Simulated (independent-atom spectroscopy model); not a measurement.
# X-ray reflectivity of ZnO / MgF₂ / Ru / InP

Calculated: specular X-ray reflectivity by Parratt recursion with Névot-Croce roughness and Henke factors; no beam divergence or background; θ is the grazing angle of incidence, not 2θ. Photon energy 6930.3 eV; layers from the top.

```tsv
layer	density (g/cm³)	thickness (nm)	roughness of its top (nm)
ZnO	4.98	19.5	0.78
MgF₂	2.96	25.4	0.32
Ru	11.95	10.6	0.68
InP	4.81	substrate	0.69
```

(θ (°), log₁₀ R): (0.070, 0.00), (0.090, -0.01), (0.110, -0.01), (0.130, -0.01), (0.150, -0.01), (0.170, -0.01), (0.190, -0.01), (0.210, -0.02), (0.230, -0.02), (0.250, -0.02), (0.270, -0.03), (0.290, -0.03), (0.310, -0.06), (0.330, -0.05), (0.350, -0.07), (0.370, -0.18), (0.390, -0.75), (0.410, -0.16), (0.430, -0.28), (0.450, -0.45), (0.470, -0.27), (0.490, -0.27), (0.510, -0.48), (0.530, -0.63), (0.550, -0.44), (0.570, -0.45), (0.590, -0.68), (0.610, -1.02), (0.630, -1.03), (0.650, -1.11), (0.670, -1.56), (0.690, -2.69), (0.710, -2.41), (0.730, -2.09), (0.750, -1.84), (0.770, -1.66), (0.790, -1.73), (0.810, -2.06), (0.830, -2.15), (0.850, -1.83), (0.870, -1.75), (0.890, -1.95), (0.910, -2.20), (0.930, -2.02), (0.950, -1.86), (0.970, -1.93), (0.990, -2.31), (1.010, -3.17), (1.030, -3.12), (1.050, -2.77), (1.070, -2.87), (1.090, -3.28), (1.110, -3.83), (1.130, -4.48), (1.150, -3.70), (1.170, -2.99), (1.190, -2.70), (1.210, -2.70), (1.230, -3.01), (1.250, -3.53)

The reflectivity stays below one half from 0.51° on. Away from its ends the grid shows 8 minima deeper than 0.02 in log₁₀ R, and log₁₀ R is -3.5 at 1.25°.
